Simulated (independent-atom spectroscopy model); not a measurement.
## X-ray reflectivity of NiO / Si

Model calculation of the specular X-ray reflectivity by Parratt recursion with Névot-Croce roughness and Henke factors; no beam divergence or background; θ is the grazing angle of incidence, not 2θ. Photon energy 10000 eV; layers from the top.

| layer | density (g/cm³) | thickness (nm) | roughness of its top (nm) |
| --- | --- | --- | --- |
| NiO | 6.42 | 17.3 | 0.96 |
| Si | 2.33 | substrate | 0.21 |

(θ (°), log₁₀ R): (0.100, -0.03), (0.150, -0.05), (0.200, -0.08), (0.250, -0.14), (0.300, -0.41), (0.350, -1.73), (0.400, -1.34), (0.450, -1.68), (0.500, -3.21), (0.550, -2.26), (0.600, -2.26), (0.650, -3.03), (0.700, -3.63), (0.750, -2.88), (0.800, -3.04), (0.850, -3.97), (0.900, -3.89), (0.950, -3.45), (1.000, -3.64), (1.050, -4.31), (1.100, -4.18), (1.150, -3.94), (1.200, -4.11), (1.250, -4.48), (1.300, -4.45), (1.350, -4.35), (1.400, -4.47), (1.450, -4.67), (1.500, -4.70), (1.550, -4.68), (1.600, -4.76), (1.650, -4.88), (1.700, -4.93), (1.750, -4.96), (1.800, -5.02), (1.850, -5.10), (1.900, -5.16), (1.950, -5.20), (2.000, -5.26), (2.050, -5.32), (2.100, -5.37), (2.150, -5.42), (2.200, -5.47), (2.250, -5.53), (2.300, -5.58), (2.350, -5.63), (2.400, -5.68), (2.450, -5.73), (2.500, -5.78), (2.550, -5.83)

The reflectivity stays below one half from 0.3° on. Away from its ends the grid shows 6 minima deeper than 0.02 in log₁₀ R, and log₁₀ R is -5.8 at 2.55°.
